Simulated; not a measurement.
Cs₂KZrOF₅ in space group I4mm (No. 107; Pearson symbol tI20) under volume change, LDA (plane waves, PAW), shape and atoms relaxed at each volume.

```
V (Å³/atom)  E − E(relaxed) (meV/atom)     P (GPa)  gap on the k-mesh (eV)
-----------  -------------------------  ----------  ----------------------
16.839                      (withheld)  (withheld)              (withheld)
17.394                            10.7        3.32                    5.01
17.950                             2.5        1.49                    5.04
18.505                             0.0       -0.01                    5.07
19.060                             2.2       -1.22                    4.98
19.615                             8.2       -2.19                    4.86
20.170                      (withheld)  (withheld)              (withheld)
```

Q: Some entries are withheld; supply them.

A: 
- 20.170, E − E(relaxed) (meV/atom): 17.1
- 20.170, P (GPa): -2.96
- 20.170, gap on the k-mesh (eV): 4.75
- 16.839, E − E(relaxed) (meV/atom): 26.0
- 16.839, P (GPa): 5.55
- 16.839, gap on the k-mesh (eV): 4.97

Q: What does a third-order Birch–Murnaghan fit give for V₀, B₀ and B′?

A: V₀ = 18.50 Å³/atom, B₀ = 44.6 GPa, B′ = 6.0.

The workflow started from a Materials Project entry (that database holds measured and hypothetical structures alike); the Crystallography Open Database copy checked does not list it. Whether it is the stable phase at ambient conditions was not checked. The LDA relaxation kept the symmetry of its start; its stability against distortions is not shown here. No spin polarisation was allowed. Scalar-relativistic: spin–orbit coupling is off unless named, which matters more the heavier the elements.

Potentials: the later of the program's two PAW sets.
